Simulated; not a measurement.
# ScSiCN: computed property card

ScSiCN:
```
CELL_PARAMETERS angstrom
      3.31134     0.00000     0.00000
     -1.65567     2.86771     0.00000
      0.00000     0.00000     5.23559
ATOMIC_POSITIONS crystal
  Sc 0.33333 0.66667 0.52314
  Si 0.66667 0.33333 0.99381
  C  0.33333 0.66667 0.08276
  N  0.66667 0.33333 0.65028
```

Space group P3m1 (No. 156); conventional cell a = b = 3.3113 Å, c = 5.2356 Å, α = β = 90.00°, γ = 120.00°.

Method: plane-wave PAW PBE. The cell and atoms are relaxed at this level. Other levels are named where they apply.

Cell and energy:

Volume per atom: 12.43 Å³
Density: 3.31 g/cm³
Formation energy from the elements (no fitted shifts): -0.75 eV/atom

Electronic structure:

Band gap: 1.91 eV (indirect)
Valence-band maximum: at K
Conduction-band minimum: at H (2 equivalent valleys)
Smallest direct gap on the standard path: 1.95 eV
Electron effective mass: 0.60, 0.60, 11 mₑ (principal values)
Hole effective mass: 0.75, 0.97, 0.97 mₑ (principal values)

Mechanics:

* **Bulk modulus (Birch–Murnaghan fit)**: 158 GPa
* **Pressure derivative B′**: 4.0

The start of the workflow was typed in or built on a structure type; neither database checked (COD, Materials Project) lists it. Whether it is the stable phase at ambient conditions was not checked. The PBE relaxation kept the symmetry of its start; whether a distortion lowers the energy is not shown. No spin polarisation was allowed. The volume moved by -16 % from the start of the relaxation. The references are the lowest solids computed at this level, not always the standard phases (solids in place of the gases).

Potentials: the earlier of the program's two PAW sets.
